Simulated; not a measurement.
# Which functional gives which lattice for BaEuS2?

Starting cell:

```yaml
crystal:
  lattice:
    - [4.42200, 0.00000, 0.00000]
    - [0.00000, 4.42200, 0.00000]
    - [0.00000, 0.00000, 6.25521]
  atoms:
    - { symbol: Ba, position: [0.00000, 0.00000, 0.00000] }
    - { symbol: Eu, position: [0.50000, 0.50000, 0.50000] }
    - { symbol: S, position: [0.00000, 0.00000, 0.50000] }
    - { symbol: S, position: [0.50000, 0.50000, 0.00000] }
```

Plane waves and PAW, scalar-relativistic (no spin–orbit coupling), 6×6×4 k-mesh. Spin-polarised, started with parallel moments of up to 7.6 μB. In the setting of the table the starting cell (space group P4/mmm) has 4.422 × 4.422 × 6.255 Å. Each functional was followed to zero pressure with shape and atoms relaxed, then fitted over four more volumes within ±4 % of it.

(1) What cell, stiffness and gap does each give?

Answers

(1) 
```tsv
functional	V0 (Å³/atom)	cell	B0 (GPa)	B′ from the pressures	gap on the mesh	largest moment in an atom's sphere (μB)	cutoff (eV)
PBE + D3(BJ)-ATM +U (Eu: 6.0 eV)	29.29	4.359 × 4.359 × 6.166 Å	49	4.3	1.48 eV	6.89	420
PBE + D3(BJ) +U (Eu: 6.0 eV)	29.20	4.354 × 4.354 × 6.160 Å	49	4.3	1.47 eV	6.89	420
LDA +U (Eu: 6.0 eV)	27.90	4.289 × 4.289 × 6.067 Å	55	4.4	1.11 eV	6.87	420
r2SCAN + rVV10 +U (Eu: 4.0 eV)	29.59	4.374 × 4.374 × 6.187 Å	51	4.3	1.25 eV	6.91	500
revPBE +U (Eu: 6.0 eV)	31.18	4.451 × 4.451 × 6.296 Å	41	4.3	1.82 eV	6.91	420
```

The volumes span 11.8 %, from LDA +U (Eu: 6.0 eV) to revPBE +U (Eu: 6.0 eV). The stiffness doesn't follow the volume steadily: stiffest LDA +U (Eu: 6.0 eV) (55 GPa at 27.90 Å³/atom), softest revPBE +U (Eu: 6.0 eV) (41 GPa at 31.18 Å³/atom), yet r2SCAN + rVV10 +U (Eu: 4.0 eV) is stiffer than PBE + D3(BJ)-ATM +U (Eu: 6.0 eV) in a larger cell (51 against 49 GPa).

Caveats: gaps at these levels are rough, and mostly too small; not tested for a lower state; only parallel moments were run, and the real order may differ; state of the open shells carried from another run; the structure was taken from the Materials Project database, whose cells are computed, and wasn't matched to a measured crystal.

Points behind the fit for revPBE +U (Eu: 6.0 eV):

```json
{"V (Å³/atom)": "29.930", "E − Emin (meV/atom)": "6.91", "P (GPa)": "1.84"}
{"V (Å³/atom)": "30.553", "E − Emin (meV/atom)": "1.66", "P (GPa)": "0.87"}
{"V (Å³/atom)": "31.177", "E − Emin (meV/atom)": "0.00", "P (GPa)": "0.00"}
{"V (Å³/atom)": "31.800", "E − Emin (meV/atom)": "1.56", "P (GPa)": "-0.78"}
{"V (Å³/atom)": "32.424", "E − Emin (meV/atom)": "6.01", "P (GPa)": "-1.49"}
```

Cost: 33 of the runs behind this (inputs of 4 atoms) took 1.9 to 16 s of wall time each (median 4.7 s), on 4 threads of AMD EPYC 9R45 (Zen 5). Among them: PBE+U single point (2 runs), 1.9 to 2.5 s each; PBE+U fixed-volume relaxation, 3.8 s; LDA+U fixed-volume relaxation (6 runs), 3.2 to 4.3 s each; revPBE+U fixed-volume relaxation (6 runs), 3.7 to 5.2 s each. Launch command: `dft run input.yaml --threads 4 --pin off --max-ram 6144MiB --backend cpu --events-out ev --progress --plain --runs-dir out`. This isn't a like-for-like benchmark. The hosts were shared, so the times are rough. The program was a development build.
